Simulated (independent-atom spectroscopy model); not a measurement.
X-ray reflectivity of TaN / Al₂O₃

Calculated: specular X-ray reflectivity by Parratt recursion with Névot-Croce roughness and Henke factors; no beam divergence or background; θ is the grazing angle of incidence, not 2θ. Photon energy 17479.3 eV; layers from the top.

```tsv
layer	density (g/cm³)	thickness (nm)	roughness of its top (nm)
TaN	13.43	4.25	0.45
Al₂O₃	3.95	substrate	0.67
```

```
θ (°)  log₁₀ R
  0.1    -0.04
 0.15    -0.23
  0.2    -0.48
 0.25    -0.77
  0.3    -1.11
 0.35    -1.50
  0.4    -1.96
 0.45    -2.53
  0.5    -3.18
 0.55    -3.43
  0.6    -3.30
 0.65    -3.25
  0.7    -3.32
 0.75    -3.48
  0.8    -3.71
 0.85    -4.01
  0.9    -4.34
 0.95    -4.64
    1    -4.82
 1.05    -4.89
  1.1    -4.96
 1.15    -5.07
  1.2    -5.22
 1.25    -5.41
  1.3    -5.63
 1.35    -5.85
  1.4    -6.07
 1.45    -6.26
  1.5    -6.42
 1.55    -6.59
  1.6    -6.75
 1.65    -6.93
  1.7    -7.13
 1.75    -7.33
  1.8    -7.54
 1.85    -7.75
  1.9    -7.95
 1.95    -8.16
    2    -8.37
 2.05    -8.58
```

The reflectivity stays below one half from 0.2° on. Away from its ends the grid shows 1 minimum deeper than 0.02 in log₁₀ R, and log₁₀ R is -8.6 at 2.05°.
